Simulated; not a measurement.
EuHg (CsCl type, space group No. 221), PBE in a plane-wave PAW code, all energies at zero smearing, with the estimated change up to a 700 eV cutoff added, with one set of potentials and settings (totals compare only within such a set). Cell of 2 atoms (1 Eu, 1 Hg): -22581.081 eV.

```json
[
 {"element": "Eu", "reference phase": "Cmcm, 2 atoms in the cell, spin-polarised", "E (eV/atom)": "-8766.4964"},
 {"element": "Hg", "reference phase": "P6_3/mmc, 2 atoms in the cell", "E (eV/atom)": "-13813.4607"}
]
```

Formation energy per atom, worked out: (-22581.081 − 1×(-8766.4964) − 1×(-13813.4607))/2 = -0.562 eV/atom (-54 kJ per mol of atoms), at 0 K, without zero-point energy or fitted corrections.

Space group Pm-3m (CsCl type). The workflow started from a Materials Project entry (that database holds measured and hypothetical structures alike); the Crystallography Open Database files this formula in space group No. 221, but the cells were not matched. Whether it is the stable phase at ambient conditions was not checked. The PBE relaxation kept the symmetry of its start; its stability against distortions is not shown here. The final state is ferromagnetic, chosen from 3 collinear starts compared on coarse meshes (ties went to the first, and starts can fall back to one state), not a proven ground state. The 4f shell is in the valence, and the state reached may lie above the lowest one. No Hubbard U is applied. The references are the lowest solids computed at this level, not always the standard phases. Spin–orbit coupling is left out wherever it is not named.

Potentials: the later of the program's two PAW sets.
